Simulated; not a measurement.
Unnamed-code input:

Unnamed-code input:
```yaml
crystal:
  lattice:
    - [0.0, 2.426420675, 2.426420675]
    - [2.426420675, 0.0, 2.426420675]
    - [2.426420675, 2.426420675, 0.0]
  atoms:
    - { symbol: S, position: [0.75, 0.75, 0.75] }
    - { symbol: Be, position: [0.0, 0.0, 0.0] }
kpoints:
  mp_grid: { grid: [7, 7, 7] }
hamiltonian:
  xc: hse06
  pseudopotentials: { kind: paw }
scf:
  occupations: { method: fixed }
checkpoint: { read: static.run }
output: { bader: true, populations: true }
```

Output (shortened):

```
WARN checkpoint.read: basis.xc_grid differs: saved 2, current 1 (points along each axis for each point of the dense box …
WARN checkpoint.read: where the exact-exchange loop starts from the saved orbitals it accepts no state on its first cycle, because this run solves another …
Pseudopotentials: kind: paw
Pseudopotential: S, paw, valence charge 6
Pseudopotential: Be, paw, valence charge 2
Functional definition: HSE06
davidson cushion auto → on  (no smearing: the cushion is to keep the highest requested band from converging to the state above it …
Crystal: 2 atoms, lattice volume = 28.571 Å³
Basis set: ecut = 420 eV, 537 PW (Γ)
Bands: 8, of which v1, the nominal top of the filled ones, is band 4 counted from 1 (3 counted from 0)
Symmetry: 24 space group operations
Space group: F-43m (ITA 216), of the structure as read, at distance tolerance 3.1e-5 Å
k-points: 20 of 343 (time reversal used)
PAW frozen core: S, regenerated for the run's functional, and the local potential with it
PAW frozen core: Be, regenerated for the run's functional, and the local potential with it
Initial density: read from a saved state, or passed on in memory by an earlier SCF of this step, an earlier step, the calling program or the single point that …
Initial wavefunctions: those read from a saved state, or passed on in memory by an earlier step or the calling program
Eigensolver: davidson
Functional: x = pbe(κ = 0.804, μ = 0.2195149727645171) + 0.25 (exact − pbe) at short range (hse, ω = 0.20786987370883472 Å⁻¹), c = pbe(β = 0.06672455060314922); HSE06 as pw.x's `hse` composes it (authors' and Libxc's form: `xc: wpbeh`)
Exchange kernel: α = 0.2500, screened, ω = 0.2079 Å⁻¹, Wigner–Seitz truncation, v(0) = 1046.6375 eV·Å³, q-mesh 7×7×7, nearest image of the exchange supercell L …
Frozen-core exchange: fock
iter 1 solved again at ethr=2.55e-9 eV; its pass at ethr=1.00e-1 eV (dr2=2.04e-7 eV) is discarded
SCF iter   1: F=—  HF=-997.773105 eV  |F-HF|=—  |Δ(HF+E_count)|=         —  Δρ=3.21e-5  dr2=3.68e-7  ethr=2.55e-9  ⟨swp⟩=3.2  Hψ=805  notcnv=0
preconditioner: auto → none
iter 2 solved again at ethr=1.32e-10 eV; its pass at ethr=2.55e-9 eV (dr2=1.06e-8 eV) is discarded
SCF iter   2: F=-997.773105 eV  HF=-997.773105 eV  |F-HF|=3.96e-9  |Δ(HF+E_count)|=   1.29e-7  Δρ=6.72e-6  dr2=4.41e-8  ethr=1.32e-10  ⟨swp⟩=2.2  Hψ=895  notcnv=0
SCF 1 converged in 2 iterations: F = -997.773105 eV  dr2 = 4.41e-8
hybrid outer 1: dexx = +5.486e-8 eV, tail = 1.06e-6 eV
Crystal: 2 atoms, lattice volume = 28.571 Å³
Initial density: handed on by an earlier stage of this run
Initial wavefunctions: those handed on with the density
Exchange kernel: α = 0.2500, screened, ω = 0.2079 Å⁻¹, Wigner–Seitz truncation, v(0) = 1046.6375 eV·Å³, q-mesh 7×7×7, nearest image of the exchange supercell L …
Frozen-core exchange: fock
SCF iter   1: F=—  HF=-997.773111 eV  |F-HF|=—  |Δ(HF+E_count)|=         —  Δρ=2.14e-5  dr2=1.92e-7  ethr=6.63e-8  ⟨swp⟩=2.0  Hψ=400  notcnv=0
preconditioner: auto → none
iter 2 solved again at ethr=2.03e-11 eV; its pass at ethr=2.35e-9 eV (dr2=1.62e-9 eV) is discarded
SCF iter   2: F=-997.773111 eV  HF=-997.773111 eV  |F-HF|=4.00e-10  |Δ(HF+E_count)|=   7.60e-8  Δρ=3.31e-6  dr2=1.03e-8  ethr=2.03e-11  ⟨swp⟩=3.5  Hψ=951  notcnv=0
SCF 2 converged in 2 iterations: F = -997.773111 eV  dr2 = 1.03e-8
hybrid outer 2: dexx = +3.967e-8 eV, tail = 2.07e-8 eV, Δε = 6.50e-4 eV (about 1.21e-4 eV left of the loop's levels)
hybrid SCF converged: 2 outer / 4 inner (+0 warm-up), last move |dexx| = 3.97e-8 eV, tail = 2.07e-8 eV
Stability not checked (fock_operator)
Free energy (F): -997.773111 eV
Frozen-core exchange: fock
Harris-Foulkes:  -997.773111 eV  (|F-HF|=4.00e-10)
Internal energy: -997.773111 eV  (E = F + TS)
E sigma→0 (E₀):  -997.773111 eV
Fermi energy:    4.671918 eV
--- Per-component energies (eV) ---
  E_band       = -7.787938
  E_kinetic    = 128.040251
  E_local      = -115.399791  (includes V_loc(G=0)·N_el)
  E_nonlocal   = 32.523675
  E_hartree    = 35.732992
  E_xc         = -94.672302
  E_vxc        = -87.862416  (∫ρ·V_xc dr)
  E_exx        = -14.269419  (= α·E_x^exact, valence–valence)
  E_paw        = -668.982342  (= ΣΔE_a)
  E_vpaw       = -8.016609  (= ΣTr[D̂ρ^β])
  E_aug_tail   = 0.000001  (compensation charges beyond the density's cutoff)
  E_ewald      = -300.644259
  E_core_change = -0.101916  (= ΣΔE_core)
  E_smearing   =  0.000000  (= −TS)
  E_closure    = 0.000000  (closes the sum)
  Σ components = -997.773111   (vs F -997.773111, Δ=0.00e0)
  [band-id]    e_kinetic+e_local+e_nonlocal+2·e_hartree+e_vxc+2·e_exx+e_vpaw+e_augmentation_tail = -7.787743   (vs E_band -7.787938, Δ=1.95e-4)
--- Band table (eV; the first three rows and the last of 20) ---
  k-point 0: bands = ["-10.3975", "4.6719", "4.6719", "4.6719", "11.5425", "11.5425"]
  k-point 1: bands = ["-10.1444", "3.0783", "4.4054", "4.4054", "11.4307", "12.0144"]
  k-point 2: bands = ["-9.4701", "0.4535", "3.9154", "3.9154", "11.3511", "12.5543"]
  k-point 19: bands = ["-8.0226", "-0.1478", "0.2476", "1.7465", "11.4512", "13.9185"]
  band table: 6 of 6 bands, residual norms ≤ 1.0e-3 eV
  guard bands above this table: 2 of the run's 8 bands. The solve was not asked for them (output.publish_guard_bands: true or output.eigenvalues …
--- Löwdin populations: 2 sites ---
  site symbol       q [e]
     0      S      7.1063
     1     Be      0.5919
  spilling = 0.037729 (of n_electrons = 8.000000)
--- Bader charges: 2 sites ---
  site symbol  charge [e]  shift [e]
     0      S     -1.6539     0.0001
     1     Be      1.6539     0.0001
  shift: an alarm, by how much a part of what the PAW files miss would move the charge. Where it is large, compare
  with a run on PAW files of another source; a small one proves nothing
  estimated error of the sums over rays = 3.1e-4 e
```

Cost: roughly 40 core-seconds on shared cores.

Symmetry was held in the HSE06 relaxation.

Potentials: the later of the program's two PAW sets.

The unnamed code is a plane-wave DFT program.
